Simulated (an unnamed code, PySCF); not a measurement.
A molecule has these computed properties:

| Quantity | Result |
|---|---|
| mean static polarisability (M06-2X/def2-TZVPD, PySCF; gas phase, geometry B3LYP-D3(BJ)/def2-TZVPD) | 20.9 bohr³ |
| mean static polarisability (HF/def2-TZVPD, PySCF; gas phase, geometry B3LYP-D3(BJ)/def2-TZVPD) | 19.5 bohr³ |
| orbital gap (M06-2X/def2-TZVPD, PySCF; gas phase, geometry B3LYP-D3(BJ)/def2-TZVPD) | 7.17 eV |
| vertical electron affinity (to the doublet; negative means unbound) (CCSD(T)/CBS(def2-TZVPPD,def2-QZVPPD), the unnamed code; geometry B3LYP-D3(BJ)/def2-TZVP (unnamed code). Frozen core, no spin-orbit coupling) | 8.61 eV |
| orbital gap (HF/def2-TZVPD, PySCF; gas phase, geometry B3LYP-D3(BJ)/def2-TZVPD) | 11.17 eV |
| highest occupied level (M06-2X/def2-TZVPD, PySCF; gas phase, geometry B3LYP-D3(BJ)/def2-TZVPD) | -17.37 eV |
| vertical ionisation energy (to the doublet) (CCSD(T)/CBS(def2-TZVPPD,def2-QZVPPD), the unnamed code; geometry B3LYP-D3(BJ)/def2-TZVP (unnamed code). Frozen core, no spin-orbit coupling) | 19.12 eV |
| highest occupied level (HF/def2-TZVPD, PySCF; gas phase, geometry B3LYP-D3(BJ)/def2-TZVPD) | -19.17 eV |
| orbital gap (PBE/def2-TZVPD, PySCF; gas phase, geometry B3LYP-D3(BJ)/def2-TZVPD) | 3.38 eV |

Identify it.
A. HBeFS (SMILES [F][Be][SH])
B. BeCl+ (SMILES [Be+][Cl])
C. CdCl+ (SMILES [Cl][Cd+])
D. ClMg+ (SMILES [Mg+][Cl])

B, BeCl+ (SMILES [Be+][Cl]). The others differ: HBeFS (SMILES [F][Be][SH]) has highest occupied level -9.11 eV (M06-2X/def2-TZVPD, PySCF; gas phase, geometry r2SCAN-D4/def2-TZVP) and orbital gap 5.33 eV (PBE/def2-TZVPD, PySCF; gas phase, geometry r2SCAN-D4/def2-TZVP); ClMg+ (SMILES [Mg+][Cl]) has orbital gap 2.31 eV (PBE/def2-TZVPD, PySCF; gas phase, geometry PBE0-D3(BJ)/def2-TZVPD) and mean static polarisability 27.2 bohr³ (M06-2X/def2-TZVPD, PySCF; gas phase, geometry PBE0-D3(BJ)/def2-TZVPD); CdCl+ (SMILES [Cl][Cd+]) has mean static polarisability 35.0 bohr³ (M06-2X/def2-TZVPD, PySCF) and orbital gap 5.61 eV (M06-2X/def2-TZVPD, PySCF).

The unnamed code is a quantum-chemistry and plane-wave program.
